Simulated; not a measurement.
CeB₆ in space group Pm-3m (No. 221; Ce on 1b, B on 6e), the unnamed program at the PBEsol level (PAW), all energies at zero smearing, with the estimated change up to a 700 eV cutoff added, with one set of potentials and settings (totals compare only within such a set). Cell of 7 atoms (1 Ce, 6 B): -7404.347 eV.

```json
[
 {"element": "Ce", "reference phase": "Fm-3m, 1 atoms in the cell", "E (eV/atom)": "-6484.8501"},
 {"element": "B", "reference phase": "R-3m, 12 atoms in the cell", "E (eV/atom)": "-152.6698"}
]
```

Formation energy per atom, worked out: (-7404.347 − 1×(-6484.8501) − 6×(-152.6698))/7 = -0.497 eV/atom (-48 kJ per mol of atoms), at 0 K, without zero-point energy or fitted corrections.

The first step of the workflow began from a Materials Project structure, measured or hypothetical; the Crystallography Open Database files this formula in space group No. 221, but the cells were not matched. Its standing as an ambient phase is unchecked. Symmetry was held in the PBEsol relaxation; whether a distortion lowers the energy is not shown. Spin order of the final state: ferromagnetic, chosen from 4 collinear starts compared on coarse meshes (ties went to the first, and starts can fall back to one state), not a proven ground state. The 4f shell is in the valence, and the state reached may lie above the lowest one. No Hubbard U is applied. The references are the lowest solids computed at this level, not always the standard phases. Spin–orbit coupling is left out wherever it is not named.

Potentials: the later of the program's two PAW sets.
